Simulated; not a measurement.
Starting cell, TaC (rock salt):

```
TaC
1.0
    0.00000     4.47586     4.47586
    2.23793     0.00000     2.23793
    2.23793     2.23793     0.00000
C Ta
2 2
Direct
  0.00000   0.00000   0.00000
  0.50000   0.00000   0.00000
  0.25000   0.50000   0.50000
  0.75000   0.50000   0.50000
```

The atoms are displaced by Q × the pattern below (from a DFPT mode at L = (0.5, 0.0, 0.0), largest move 1; Q in Å), at fixed cell. It is one choice among 2 degenerate patterns. (q is in reciprocal vectors of the primitive cell; the cell shown is doubled to hold the pattern.)

```tsv
atom	x	y	z
Ta3	-0.285	0.520	-0.805
Ta4	0.285	-0.520	0.805
```

Atoms not listed stay in place.

All values below come from PBE (plane waves to 420 eV, PAW, scalar-relativistic). k mesh 9×18×18 (Γ-centred), Fermi-Dirac smearing 0.05 eV. E stands for the smeared free energy. With partly filled bands, energies and forces of such displacements shift with the k mesh and the smearing. Spin-orbit coupling is left out, though Ta is heavy. TaC is run without spin polarisation. TaC was relaxed with its symmetry unable to fall. The zero of ΔE is the undisplaced structure.

Question: Give the computed ΔE (meV/cell) at Q (Å) = -0.280, -0.233, -0.187, 0.093, 0.187, 0.233.

Answer: 
```json
[
 {"Q (Å)": "-0.280", "ΔE (meV/cell)": "658"},
 {"Q (Å)": "-0.233", "ΔE (meV/cell)": "412"},
 {"Q (Å)": "-0.187", "ΔE (meV/cell)": "233"},
 {"Q (Å)": "0.093", "ΔE (meV/cell)": "43"},
 {"Q (Å)": "0.187", "ΔE (meV/cell)": "233"},
 {"Q (Å)": "0.233", "ΔE (meV/cell)": "412"}
]
```

(A displaced cell: forces are minus the slopes of the energy, force constants its curvatures, and phonons follow from these.)
